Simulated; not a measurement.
EuZn:
```yaml
crystal:
  lattice:
    - [3.72406, 0.00000, 0.00000]
    - [0.00000, 3.72406, 0.00000]
    - [0.00000, 0.00000, 7.45180]
  atoms:
    - { symbol: Eu, position: [0.00000, 0.00000, 0.00000], spin: 7.1 }
    - { symbol: Zn, position: [0.50000, 0.50000, 0.25000] }
    - { symbol: Eu, position: [0.00000, 0.00000, 0.50000], spin: -7.1 }
    - { symbol: Zn, position: [0.50000, 0.50000, 0.75000] }
```

Relaxed with r²SCAN. Special points in fractions of this cell's reciprocal vectors: Γ (0.000, 0.000, 0.000); X (0.000, 0.500, 0.000); M (0.500, 0.500, 0.000); Z (0.000, 0.000, 0.500); R (0.000, 0.500, 0.500); A (0.500, 0.500, 0.500).

List the band energies nearest the Fermi level at these points for DFT-r²SCAN with PAW potentials.

In eV from the Fermi level; about four levels below and three above (degenerate sets whole), none deeper than 8.9 eV; points with the same levels are listed once.

```
k                            below           above
---  -----------------------------  --------------
Γ ↑        -0.47 -0.46 -0.40 -0.40  0.55 0.87 1.97
X ↑  -0.52 -0.51 -0.42 -0.42 -0.34  0.43 0.46 0.93
M ↑  -0.47 -0.47 -0.44 -0.33 -0.05  0.44 0.44 1.14
Z ↑        -0.46 -0.41 -0.41 -0.33  0.06 0.60 1.84
R ↑        -0.50 -0.42 -0.34 -0.31  0.96 1.26 1.64
A ↑        -0.46 -0.33 -0.14 -0.14  2.00 2.48 2.68
```

Space group Pm-3m (CsCl type). The workflow started from an entry of the Crystallography Open Database (COD). Whether it is the stable phase at ambient conditions was not checked. The r²SCAN relaxation kept the symmetry of its start, as lowered by the spin order; its stability against distortions is not shown here. Spin order of the final state: antiferromagnetic, chosen from 3 collinear starts compared on coarse meshes (ties went to the first, and starts can fall back to one state), not a proven ground state. The 4f shell is in the valence, and the state reached may lie above the lowest one. Other orbital occupations within this spin state were not tried. No Hubbard U is applied. Point labels and valley counts follow the cell and symmetry of the run, lower than the named group. Spin–orbit coupling is left out wherever it is not named.

Potentials: the later of the program's two PAW sets.
